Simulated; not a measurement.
MgO (rock salt), relaxed with PBEsol (plane waves, PAW): a = b = c = 4.2149 Å, α = β = γ = 90.00°.

- gap (eV) = 4.62
- ΔH_f (eV/atom) = -2.73
- B₀ by P(V) fit (GPa) = 157
- K_Hill (GPa) = 158
- G_Hill (GPa) = 125
- ε∞ = 3.24
- ε0 = 10.4
- highest Γ mode, no LO–TO term (cm⁻¹) = 387
- electron conductivity mass (mₑ) = 0.34
- Θ_D (K) = 922

Q: The same phase is relaxed and computed with r²SCAN in the same code. What are the cell and these values now?

A: a = 4.2075 Å, b = 4.2075 Å, c = 4.2075 Å, α = 90.00°, β = 90.00°, γ = 90.00°.

* **gap (eV)**: 5.68
* **ΔH_f (eV/atom)**: -2.94
* **B₀ by P(V) fit (GPa)**: 166
* **K_Hill (GPa)**: 167
* **G_Hill (GPa)**: 135
* **ε∞**: 3.00
* **ε0**: 9.76
* **highest Γ mode, no LO–TO term (cm⁻¹)**: 398
* **electron conductivity mass (mₑ)**: 0.36
* **Θ_D (K)**: 954

All cells were relaxed under the symmetry of their starts (and spin orders); stability against distortions was not tested throughout.

Potentials: the earlier of the program's two PAW sets. The files were generated under PBE; for other functionals the program regenerates the frozen cores, and for LDA and PBEsol the local potential too.

The program is a plane-wave DFT code.

Formation energies count from the lowest solids of the elements computed at the same level, not from gases.
